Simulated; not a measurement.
A relaxed structure of Zr. Space group P6₃/mmc (No. 194), hcp (Mg type). Method: PBE (plane waves to 420 eV, PAW, scalar-relativistic).

Space group P6₃/mmc (No. 194); a = b = 3.232 Å, c = 5.174 Å, α = β = 90.00°, γ = 120.00°

```csv
atom,site,symmetry,x,y,z
Zr,2c,-6m2,0.3333,0.6667,0.2500
```

For Zr, the volume per atom is 23.40 Å³ and the density comes out as 6.47 g/cm³. The band gap is zero (metallic) and the density of states at the Fermi level is about 0.97 states/eV/atom (0.05 eV Fermi–Dirac broadening, 17×17×9 k-mesh). The shortest distances is Zr–Zr 3.19 Å and the k-mesh comes out as 17×17×9.

No spin polarisation in the result.

The run could not lose the symmetry of its start.

It was reached from a disturbed copy of a P6/mmm (No. 191) cell (AFLOW prototype A_hP1_191_a (A_f, as in Sn)), against which it lies -0.37 eV/atom.
